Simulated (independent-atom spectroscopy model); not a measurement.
**X-ray reflectivity of Co / Cr / Al₂O₃**

Calculated: specular X-ray reflectivity by Parratt recursion with Névot-Croce roughness and Henke factors; no beam divergence or background; θ is the grazing angle of incidence, not 2θ. Photon energy 8047.8 eV; layers from the top.

| layer | density (g/cm³) | thickness (nm) | roughness of its top (nm) |
| --- | --- | --- | --- |
| Co | 8.82 | 2.18 | 0.45 |
| Cr | 6.4 | 17.6 | 0.41 |
| Al₂O₃ | 3.95 | substrate | 0.39 |

(θ (°), log₁₀ R): (0.100, -0.03), (0.150, -0.05), (0.200, -0.07), (0.250, -0.11), (0.300, -0.17), (0.350, -0.35), (0.400, -0.97), (0.450, -1.17), (0.500, -1.30), (0.550, -1.79), (0.600, -1.85), (0.650, -1.78), (0.700, -2.03), (0.750, -2.39), (0.800, -2.33), (0.850, -2.27), (0.900, -2.48), (0.950, -2.81), (1.000, -2.80), (1.050, -2.70), (1.100, -2.84), (1.150, -3.17), (1.200, -3.29), (1.250, -3.15), (1.300, -3.20), (1.350, -3.49), (1.400, -3.79), (1.450, -3.65), (1.500, -3.60), (1.550, -3.82), (1.600, -4.24), (1.650, -4.23), (1.700, -4.05), (1.750, -4.17), (1.800, -4.61), (1.850, -4.88), (1.900, -4.56), (1.950, -4.54), (2.000, -4.92), (2.050, -5.46), (2.100, -5.04), (2.150, -4.88), (2.200, -5.13), (2.250, -5.74), (2.300, -5.44), (2.350, -5.15), (2.400, -5.26), (2.450, -5.73), (2.500, -5.80), (2.550, -5.41)

The reflectivity stays below one half from 0.35° on. Away from its ends the grid shows 10 minima deeper than 0.02 in log₁₀ R, and log₁₀ R is -5.4 at 2.55°.
